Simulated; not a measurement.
LaSe:
```xyz
2
Lattice="0.0000 3.0528 3.0528 3.0528 0.0000 3.0528 3.0528 3.0528 0.0000" Properties=species:S:1:pos:R:3 pbc="T T T"
La     0.0000     0.0000     0.0000
Se     3.0528     3.0528     3.0528
```

Relaxed with PBE. Special points in fractions of this cell's reciprocal vectors: Γ (0.000, 0.000, 0.000); X (0.500, 0.000, 0.500); U (0.625, 0.250, 0.625); K (0.375, 0.375, 0.750); L (0.500, 0.500, 0.500); W (0.500, 0.250, 0.750).

**Question.** List the band energies nearest the Fermi level at these points for PBE (plane waves, PAW).

**Answer.** In eV from the Fermi level; about four levels below and three above (degenerate sets whole), none deeper than 8.9 eV; points with the same levels are listed once.

```
k                    below                above
-  -----------------------  -------------------
Γ        -2.97 -2.97 -2.97       0.11 0.11 0.11
X  -3.78 -3.17 -3.17 -1.74  1.34 1.35 1.45 1.45
U  -4.32 -3.82 -3.81 -0.46       1.19 1.27 1.41
L        -5.59 -4.45 -4.45       0.88 1.22 1.22
W        -4.49 -3.75 -3.75  0.41 0.41 1.40 1.40
```

Space group Fm-3m (rock salt). The workflow started from a Materials Project entry (that database holds measured and hypothetical structures alike); the Crystallography Open Database files this formula in space group No. 225, but the cells were not matched. Its standing as an ambient phase is unchecked. The PBE relaxation kept the symmetry of its start; whether a distortion lowers the energy is not shown. With an odd number of electrons in the cell and no spin polarisation, the count alone makes it a metal. Spin–orbit coupling is left out wherever it is not named.

Potentials: the later of the program's two PAW sets.
